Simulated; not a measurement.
Input file for the program:

Input:
```yaml
crystal:
  lattice:
    - [3.0376945905, 0.0, 0.0]
    - [-1.5188472952, 2.6307206843, 0.0]
    - [0.0, 0.0, 36.0]
  periodic: [true, true, false]
  atoms:
    - { symbol: O, position: [0.0, 0.0, 0.4314487878] }
    - { symbol: Ti, position: [0.3333333333, 0.6666666667, 0.455093074] }
    - { symbol: C, position: [0.6666666667, 0.3333333333, 0.4917772312] }
    - { symbol: Ti, position: [0.0, 0.0, 0.5249078558] }
    - { symbol: S, position: [0.3333333333, 0.6666666667, 0.5685512122] }
kpoints:
  mp_grid: { grid: [24, 24, 1] }
hamiltonian:
  xc: r2scan
  dispersion: d4
  pseudopotentials: { kind: paw }
scf:
  occupations: { method: gaussian, width: 0.05 }
relax:
  f_tol: 0.005
  max_steps: 150
output:
  eigenvalues: true
  stress: true
  write_potential: true
  volumetric_format: []
```

Output (shortened):

```
WARN output.stress: scf.convergence.dr2_threshold = 2.5e-8 eV (the default of a walk held to its f_tol) is looser than the 5e-10 eV advised for a printed …
Pseudopotential: O, paw, valence charge 6
Pseudopotential: Ti, paw, valence charge 12
Pseudopotential: C, paw, valence charge 4
Pseudopotential: S, paw, valence charge 6
Functional definition: r2SCAN
Crystal: 5 atoms, lattice volume = 287.688 Å³
Basis set: ecut = 500 eV, 7439 PW (Γ), exchange–correlation on 96×96×1080 points (64 copies of the dense FFT grid, shifted against one another)
Bands: 25, of which v1, the nominal top of the filled ones, is band 20 counted from 1 (19 counted from 0)
Symmetry: 6 space group operations
Space group: P3m1 (ITA 156), of the structure as read, at distance tolerance 6.6e-5 Å
k-points: 61 of 576 (time reversal used)
SCF iter   1: F=—  HF=-6740.875755 eV  |F-HF|=—  |Δ(HF+E_count)|=         —  Δρ=1.05e-2  dr2=6.09e-1  dr2_τ=2.74e-1  ethr=1.77e-3  ⟨swp⟩=10.9  Hψ=10903  notcnv=0
preconditioner: auto → LDOS
SCF iter   2: F=—  HF=-6741.171136 eV  |F-HF|=—  |Δ(HF+E_count)|=   2.95e-1  Δρ=1.62e-2  dr2=2.45e0  dr2_τ=7.21e-2  ethr=1.52e-3  ⟨swp⟩=4.4  Hψ=4102  notcnv=0  defer=52  recentre
SCF iter   3: F=—  HF=-6740.967654 eV  |F-HF|=—  |Δ(HF+E_count)|=   2.03e-1  Δρ=3.73e-3  dr2=8.65e-2  dr2_τ=1.03e-3  ethr=1.52e-3  ⟨swp⟩=4.6  Hψ=3580  notcnv=0  defer=59
SCF iter   4: F=—  HF=-6740.962808 eV  |F-HF|=—  |Δ(HF+E_count)|=   4.85e-3  Δρ=8.39e-4  dr2=3.11e-3  dr2_τ=3.75e-4  ethr=2.16e-4  ⟨swp⟩=3.0  Hψ=3194  notcnv=0  defer=51
SCF iter   5: F=—  HF=-6740.962414 eV  |F-HF|=—  |Δ(HF+E_count)|=   3.94e-4  Δρ=2.80e-4  dr2=2.11e-4  dr2_τ=1.53e-5  ethr=7.77e-6  ⟨swp⟩=3.5  Hψ=3512  notcnv=0  defer=51
SCF iter   6: F=—  HF=-6740.962346 eV  |F-HF|=—  |Δ(HF+E_count)|=   6.77e-5  Δρ=8.51e-5  dr2=3.75e-5  dr2_τ=2.43e-6  ethr=5.27e-7  ⟨swp⟩=3.1  Hψ=3087  notcnv=0  defer=51
SCF iter   7: F=—  HF=-6740.962356 eV  |F-HF|=—  |Δ(HF+E_count)|=   9.67e-6  Δρ=3.93e-5  dr2=9.52e-6  dr2_τ=7.43e-7  ethr=9.37e-8  ⟨swp⟩=3.1  Hψ=2966  notcnv=0  defer=51
SCF iter   8: F=-6740.962355 eV  HF=-6740.962355 eV  |F-HF|=3.09e-7  |Δ(HF+E_count)|=   8.03e-7  Δρ=1.36e-5  dr2=5.30e-7  dr2_τ=4.21e-8  ethr=1.56e-9  ⟨swp⟩=23.8  Hψ=19686  notcnv=0
SCF 1 converged in 8 iterations: F = -6740.962355 eV  dr2 = 5.30e-7
relax step   1: F+E_penalty+E_count = -6740.96235519 eV  Δ(F+E_penalty+E_count) = +0.000e0 eV  max|allowed force component| = 5.194e-1 eV/Å  Δτ_max = 0.0000 Å  (8 SCF iters, dr2 threshold 6.25e-7 eV, accepted)
Crystal: 5 atoms, lattice volume = 287.688 Å³
iter 1 solved again at ethr=7.30e-5 eV; its pass at ethr=3.10e-3 eV (dr2=2.92e-2 eV) is discarded
SCF iter   1: F=—  HF=-6740.985991 eV  |F-HF|=—  |Δ(HF+E_count)|=         —  Δρ=2.10e-3  dr2=2.97e-2  dr2_τ=1.07e-1  ethr=7.30e-5  ⟨swp⟩=2.5  Hψ=5898  notcnv=0  defer=51
preconditioner: auto → LDOS
SCF iter   2: F=—  HF=-6740.978689 eV  |F-HF|=—  |Δ(HF+E_count)|=   7.30e-3  Δρ=1.11e-3  dr2=1.70e-2  dr2_τ=5.44e-4  ethr=7.30e-5  ⟨swp⟩=3.8  Hψ=3776  notcnv=0  defer=52
SCF iter   3: F=—  HF=-6740.977197 eV  |F-HF|=—  |Δ(HF+E_count)|=   1.49e-3  Δρ=3.86e-4  dr2=1.71e-3  dr2_τ=4.94e-5  ethr=4.26e-5  ⟨swp⟩=2.7  Hψ=2284  notcnv=0  defer=51
SCF iter   4: F=—  HF=-6740.977012 eV  |F-HF|=—  |Δ(HF+E_count)|=   1.85e-4  Δρ=8.10e-5  dr2=2.80e-5  dr2_τ=2.70e-6  ethr=4.29e-6  ⟨swp⟩=2.9  Hψ=2501  notcnv=0  defer=51
SCF iter   5: F=-6740.977034 eV  HF=-6740.977033 eV  |F-HF|=8.55e-7  |Δ(HF+E_count)|=   2.14e-5  Δρ=2.56e-5  dr2=1.56e-6  dr2_τ=1.79e-7  ethr=4.22e-8  ⟨swp⟩=27.4  Hψ=23117  notcnv=0
SCF 2 converged in 5 iterations: F = -6740.977034 eV  dr2 = 1.56e-6
relax step   2: F+E_penalty+E_count = -6740.97703384 eV  Δ(F+E_penalty+E_count) = -1.468e-2 eV  max|allowed force component| = 2.604e-1 eV/Å  Δτ_max = 0.0418 Å  (5 SCF iters, dr2 threshold 1.69e-5 eV, accepted)
Crystal: 5 atoms, lattice volume = 287.688 Å³
SCF iter   1: F=—  HF=-6740.975827 eV  |F-HF|=—  |Δ(HF+E_count)|=         —  Δρ=5.19e-4  dr2=2.11e-3  dr2_τ=6.26e-3  ethr=2.21e-5  ⟨swp⟩=2.5  Hψ=3870  notcnv=0  defer=46
preconditioner: auto → LDOS
SCF iter   2: F=—  HF=-6740.978684 eV  |F-HF|=—  |Δ(HF+E_count)|=   2.86e-3  Δρ=2.75e-4  dr2=3.48e-4  dr2_τ=3.36e-5  ethr=5.26e-6  ⟨swp⟩=2.8  Hψ=3538  notcnv=0  defer=47
SCF iter   3: F=—  HF=-6740.978635 eV  |F-HF|=—  |Δ(HF+E_count)|=   4.89e-5  Δρ=7.52e-5  dr2=2.80e-5  dr2_τ=1.99e-6  ethr=8.70e-7  ⟨swp⟩=3.1  Hψ=3177  notcnv=0  defer=47
SCF iter   4: F=-6740.978632 eV  HF=-6740.978633 eV  |F-HF|=7.53e-7  |Δ(HF+E_count)|=   2.49e-6  Δρ=1.95e-5  dr2=1.22e-6  dr2_τ=1.46e-7  ethr=1.06e-8  ⟨swp⟩=25.1  Hψ=22071  notcnv=0
SCF 3 converged in 4 iterations: F = -6740.978632 eV  dr2 = 1.22e-6
relax step   3: F+E_penalty+E_count = -6740.97863215 eV  Δ(F+E_penalty+E_count) = -1.598e-3 eV  max|allowed force component| = 5.122e-2 eV/Å  Δτ_max = 0.0077 Å  (4 SCF iters, dr2 threshold 4.24e-6 eV, accepted)
Crystal: 5 atoms, lattice volume = 287.688 Å³
SCF iter   1: F=—  HF=-6740.978632 eV  |F-HF|=—  |Δ(HF+E_count)|=         —  Δρ=1.25e-4  dr2=1.16e-4  dr2_τ=2.87e-4  ethr=2.12e-6  ⟨swp⟩=2.3  Hψ=3228  notcnv=0
preconditioner: auto → LDOS
SCF iter   2: F=—  HF=-6740.978703 eV  |F-HF|=—  |Δ(HF+E_count)|=   7.11e-5  Δρ=7.79e-5  dr2=1.72e-5  dr2_τ=1.80e-6  ethr=2.89e-7  ⟨swp⟩=3.3  Hψ=3836  notcnv=0
SCF iter   3: F=—  HF=-6740.978699 eV  |F-HF|=—  |Δ(HF+E_count)|=   3.70e-6  Δρ=1.64e-5  dr2=7.86e-7  dr2_τ=9.03e-8  ethr=4.30e-8  ⟨swp⟩=3.1  Hψ=3102  notcnv=0
SCF iter   4: F=-6740.978699 eV  HF=-6740.978699 eV  |F-HF|=4.16e-8  |Δ(HF+E_count)|=   1.81e-8  Δρ=4.34e-6  dr2=8.79e-8  dr2_τ=5.45e-9  ethr=4.10e-10  ⟨swp⟩=20.6  Hψ=18083  notcnv=0
SCF 4 converged in 4 iterations: F = -6740.978699 eV  dr2 = 8.79e-8
relax step   4: F+E_penalty+E_count = -6740.97869918 eV  Δ(F+E_penalty+E_count) = -6.703e-5 eV  max|allowed force component| = 4.477e-3 eV/Å  Δτ_max = 0.0017 Å  (4 SCF iters, dr2 threshold 1.64e-7 eV, accepted)
Crystal: 5 atoms, lattice volume = 287.688 Å³
iter 1 solved again at ethr=2.22e-10 eV; its pass at ethr=3.10e-3 eV (dr2=8.87e-8 eV) is discarded
SCF iter   1: F=—  HF=-6740.978699 eV  |F-HF|=—  |Δ(HF+E_count)|=         —  Δρ=4.34e-6  dr2=8.81e-8  dr2_τ=5.45e-9  ethr=2.22e-10  ⟨swp⟩=1.0  Hψ=4514  notcnv=0
preconditioner: auto → LDOS
SCF iter   2: F=—  HF=-6740.978699 eV  |F-HF|=—  |Δ(HF+E_count)|=   3.04e-8  Δρ=3.58e-6  dr2=1.20e-7  dr2_τ=4.71e-9  ethr=2.20e-10  ⟨swp⟩=3.8  Hψ=3326  notcnv=0
SCF iter   3: F=-6740.978699 eV  HF=-6740.978699 eV  |F-HF|=1.29e-9  |Δ(HF+E_count)|=   1.58e-8  Δρ=7.23e-7  dr2=2.76e-9  dr2_τ=1.29e-10  ethr=6.25e-11  ⟨swp⟩=13.9  Hψ=16113  notcnv=0
SCF 5 converged in 3 iterations: F = -6740.978699 eV  dr2 = 2.76e-9
relax step   5: F+E_penalty+E_count = -6740.97869924 eV  Δ(F+E_penalty+E_count) = -5.758e-8 eV  max|allowed force component| = 4.370e-3 eV/Å  Δτ_max = 0.0000 Å  (3 SCF iters, accepted)
Crystal: 5 atoms, lattice volume = 287.688 Å³
iter 1 solved again at ethr=7.14e-12 eV; its pass at ethr=3.10e-3 eV (dr2=2.86e-9 eV) is discarded
SCF iter   1: F=—  HF=-6740.978699 eV  |F-HF|=—  |Δ(HF+E_count)|=         —  Δρ=7.23e-7  dr2=2.76e-9  dr2_τ=1.29e-10  ethr=7.14e-12  ⟨swp⟩=1.5  Hψ=11533  notcnv=0
preconditioner: auto → LDOS
SCF iter   2: F=-6740.978699 eV  HF=-6740.978699 eV  |F-HF|=1.14e-9  |Δ(HF+E_count)|=   2.07e-9  Δρ=5.18e-7  dr2=3.23e-9  dr2_τ=9.74e-11  ethr=6.89e-12  ⟨swp⟩=14.0  Hψ=13665  notcnv=0
SCF 6 converged in 2 iterations: F = -6740.978699 eV  dr2 = 3.23e-9
WARN: The output density's exchange-correlation potential varies sharply where the density is thin …
the relaxation is at rest under the 6 symmetry operations that the run kept from its start: a minimum is not shown …
SCF converged after 2 iterations
Stability not checked: this state was not tested for a lower state beside it, because too few of the mixer's solves of this state at the end of the SCF gave a …
Free energy (F): -6740.978699 eV
Harris-Foulkes:  -6740.978699 eV  (|F-HF|=1.14e-9)
Internal energy: -6740.977165 eV  (E = F + TS)
E sigma→0 (E₀):  -6740.977932 eV
Entropy (-TS):   -0.001534 eV (-0.307 meV/atom)
Fermi energy:    -5.763217 eV
--- Per-component energies (eV) ---
  E_band       = -1046.522832
  E_kinetic    = 922.844240
  E_local      = -128611.966651  (includes V_loc(G=0)·N_el)
  E_nonlocal   = 110.802549
  E_hartree    = 63720.093301
  E_xc         = -402.853149
  E_vxc        = -537.608727  (∫ρ·V_xc dr)
  E_paw        = -2980.774310  (= ΣΔE_a)
  E_vpaw       = -404.077132  (= ΣTr[D̂ρ^β])
  E_aug_tail   = 0.001290  (compensation charges beyond the density's cutoff)
  E_vtau       = 33.286374  (kinetic-family band-sum trace: ∫τ·v_τ [+ j·A + Jᵃ·Aᵃ] dr)
  E_ewald      = 60501.924141
  E_disp       = -0.375180  (pairwise vdW)
  E_core_change = -0.673396  (= ΣΔE_core)
  E_smearing   = -0.001534  (= −TS)
  E_closure    =  0.000000  (closes the sum)
  Σ components = -6740.978699   (vs F -6740.978699, Δ=0.00e0)
  [band-id]    e_kinetic+e_local+e_nonlocal+2·e_hartree+e_vxc+e_vpaw+e_augmentation_tail+e_vtau = -1046.531455   (vs E_band -1046.522832, Δ=-8.62e-3)
--- Forces (eV/Å), atoms counted from 1 ---
  atom   1  O      0.00000000     0.00000000     0.00051162
  atom   2  Ti     0.00000000     0.00000000    -0.00283693
  atom   3  C      0.00000000     0.00000000     0.00430974
  atom   4  Ti     0.00000000     0.00000000    -0.00332659
  atom   5  S      0.00000000     0.00000000     0.00128971
  max |Σ_I F_I| component: 5.24e-5 eV/Å
--- 2D stress c σ (N/m, compression-positive) ---
        6.460575       0.000000       0.000000
        0.000000       6.460575       0.000000
        0.000000       0.000000       0.000000
  P = ½ c Tr σ = 6.4606 N/m
--- Band table (eV; the first three rows and the last of 61) ---
  k-point 0: bands = ["-66.0940", "-64.9947", "-41.3131", "-41.0935", "-41.0935", "-40.2441", "-40.0376", "-40.0376", "-26.1951", "-20.3748", "-17.7252", "-12.0168", "-11.3251", "-11.3251", "-10.1183", "-7.8810", "-7.8810", "-7.3700", "-5.0840", "-5.0840", …
  k-point 1: bands = ["-66.0930", "-64.9938", "-41.3114", "-41.1021", "-41.0952", "-40.2427", "-40.0448", "-40.0391", "-26.1855", "-20.3463", "-17.7142", "-11.9908", "-11.3549", "-11.3128", "-10.0815", "-8.0306", "-7.8832", "-7.2710", "-5.3903", "-5.3056", …
  k-point 2: bands = ["-66.0901", "-64.9910", "-41.3065", "-41.1271", "-41.1001", "-40.2385", "-40.0659", "-40.0438", "-26.1578", "-20.2616", "-17.6812", "-11.9162", "-11.4256", "-11.2772", "-9.9937", "-8.3088", "-7.8925", "-7.1512", "-5.9219", "-5.6016", …
  k-point 60: bands = ["-66.0281", "-64.9330", "-41.4825", "-41.3753", "-41.1858", "-40.3277", "-40.3137", "-40.1532", "-25.6764", "-17.8810", "-16.4031", "-11.7404", "-11.0637", "-10.9810", "-10.5442", "-9.8833", "-9.7708", "-9.0723", "-8.8333", "-8.4713", …
--- Relaxed structure (5 steps of the walk, 5 accepted, 0 SCFs on fresh bases) ---
  F+E_penalty+E_count = -6740.97869924 eV   max|allowed force component| = 4.370e-3 eV/Å
  cell:  # Å, volume = 287.6877 Å³
    - [3.0376945904933215, -2.8867512982931127e-11, 0.0]
    - [-1.5188472952216607, 2.6307206843202176, 0.0]
    - [0.0, 0.0, 36.0]
  atoms:
    - { symbol: O, position: [-8.855111493751407e-17, 1.6076576407907358e-17, 0.43039541938569603] }
    - { symbol: Ti, position: [0.33333333333333326, 0.6666666666666666, 0.45492214213635473] }
    - { symbol: C, position: [0.6666666666666667, 0.3333333333333334, 0.49172787539746365] }
    - { symbol: Ti, position: [-8.88746278469104e-17, 1.5429550589114655e-17, 0.525132116720094] }
    - { symbol: S, position: [0.33333333333333326, 0.6666666666666666, 0.569600607360392] }
```

Cost: roughly 7 core-minutes on shared cores.

This run is a variant of the relaxed cell: strain -2 % along x, -2 % along y, atoms relaxed.

The layer was typed in or built on a layer type; whether it exists free-standing was not checked. The strained cell keeps its size and symmetry.

Potentials: the later of the program's two PAW sets.

The program is a plane-wave DFT code.
